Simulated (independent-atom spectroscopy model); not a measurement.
**Angle-resolved photoemission from 8.6 nm BN on Si**

Simulated: angle-resolved photoelectron peak ratio of a uniform film on a substrate, with effective attenuation lengths from TPP-2M inelastic mean free paths (nominal band gaps) corrected for elastic scattering by the single-scattering albedo, Dirac-Hartree-Slater cross sections, magic-angle geometry in the dipole approximation. Angles are from the surface normal. Film BN (1.97 g/cm³) on Si (2.33 g/cm³), photon energy 1486.7 eV, peaks N 1s (film) and Si 2s (substrate).

Attenuation lengths: 2.87 nm for the film peak in the film, 3.42 nm for the substrate peak in the film and 2.75 nm in the substrate.

The ratio is R = R∞·[1 − exp(−d/(L_f cos θ))]/exp(−d/(L_s cos θ)), with L_f and L_s the first two lengths and R∞ = 1.880 the ratio of the bulk signals, which holds the third.

| emission angle (°) | film/substrate ratio |
| --- | --- |
| 0 | 22.0 |
| 10 | 22.9 |
| 20 | 26.1 |
| 30 | 33.1 |
| 40 | 48.9 |
| 45 | 64.6 |
| 50 | 92.6 |
| 55 | 149 |
